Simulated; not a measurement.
**Computed properties of NaCl3**

NaCl3:
```yaml
crystal:
  lattice:
    - [5.46057, 0.00000, 0.00000]
    - [0.00000, 5.46057, 0.00000]
    - [0.00000, 0.00000, 5.46057]
  atoms:
    - { symbol: Na, position: [0.50000, 0.50000, 0.50000] }
    - { symbol: Na, position: [0.00000, 0.00000, 0.00000] }
    - { symbol: Cl, position: [0.50000, 0.00000, 0.75000] }
    - { symbol: Cl, position: [0.50000, 0.00000, 0.25000] }
    - { symbol: Cl, position: [0.75000, 0.50000, 0.00000] }
    - { symbol: Cl, position: [0.25000, 0.50000, 0.00000] }
    - { symbol: Cl, position: [0.00000, 0.75000, 0.50000] }
    - { symbol: Cl, position: [0.00000, 0.25000, 0.50000] }
```

Space group Pm-3n (No. 223), A15 (Cr3Si type); conventional cell a = 5.461 Å, b = 5.461 Å, c = 5.461 Å, α = 90.00°, β = 90.00°, γ = 90.00°.

Method: r²SCAN in a plane-wave PAW code. Geometry: relaxed at this level of theory. Other levels are named where they apply.

### Cell and energy

```
Property                                                      Result
-----------------------------------------------------  -------------
Volume per atom                                             20.35 Å³
Density                                                   2.64 g/cm³
Formation energy from the elements (no fitted shifts)  -0.71 eV/atom
```

### Electronic structure

```
Quantity                                                                     Value
------------------------------------  --------------------------------------------
Electronic character                                             metallic (no gap)
Density of states at the Fermi level  0.48 states/eV per atom (mean over ±0.08 eV)
```

### Mechanics

```
Quantity                              Result
----------------------------------  --------
Bulk modulus (Birch–Murnaghan fit)  35.5 GPa
Pressure derivative B′                   4.9
```

### Phonons

```
Item                                                    Result
-----------------------------  -------------------------------
Highest zone-centre frequency                         23.1 meV
Zone-centre stability          unstable, softest mode 87i cm⁻¹
```

### Charges

```
Property                     Result
-------------  --------------------
Bader charges  Na +0.91, Cl -0.30 e
```

The workflow started from a Materials Project entry (that database holds measured and hypothetical structures alike); the Crystallography Open Database copy checked does not list it. Whether it is the stable phase at ambient conditions was not checked. Symmetry was held in the r²SCAN relaxation. As this level gives no gap, phonon frequencies hold no LO–TO term and depend on the k-mesh and smearing (Fermi–Dirac, 0.1 eV here). The references are the lowest solids computed at this level, not always the standard phases (solids in place of the gases).

Potentials: the later of the program's two PAW sets.
